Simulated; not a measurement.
Given:

Bi2Te3:
```cif
data_Bi2Te3
_chemical_formula_sum 'Bi2 Te3'
_space_group_name_H-M_alt 'P-3m1'
_space_group_IT_number 164
_space_group_name_Hall '-P 3 2"'
_cell_length_a 4.43351
_cell_length_b 4.43351
_cell_length_c 11.14299
_cell_angle_alpha 90.000
_cell_angle_beta 90.000
_cell_angle_gamma 120.000
loop_
_atom_site_label
_atom_site_type_symbol
_atom_site_symmetry_multiplicity
_atom_site_Wyckoff_symbol
_atom_site_fract_x
_atom_site_fract_y
_atom_site_fract_z
_atom_site_occupancy
Bi1 Bi 2 d 0.33333 0.66667 0.18493 1
Te1 Te 1 a 0.00000 0.00000 0.00000 1
Te2 Te 2 d 0.66667 0.33333 0.33961 1
```

This is the PBE-relaxed structure.

All from DFT-PBE with PAW potentials, unless another level is named. Predict the formation energy from the elements (no fitted shifts).

-0.24 eV/atom.

What about the electron effective mass?

0.083, 0.083, 0.65 mₑ (principal values).

Next, the weight of the conduction-edge state by species (Voronoi cells)?

Bi 63 %, Te 37 %.

What about the weight of the valence-edge state by species (Voronoi cells)?

Te 85 %, Bi 15 %.

A made-up cell: these elements were put on the sites of a structure type; neither database checked (COD, Materials Project) lists it. It is not the phase usual at ambient conditions (space group No. 166). Symmetry was held in the PBE relaxation; whether a distortion lowers the energy is not shown. The references are the lowest solids computed at this level, not always the standard phases. Spin–orbit coupling is left out wherever it is not named.

Potentials: the earlier of the program's two PAW sets.

Edges and masses are those of Kohn–Sham bands, whose gap is no quasiparticle gap.
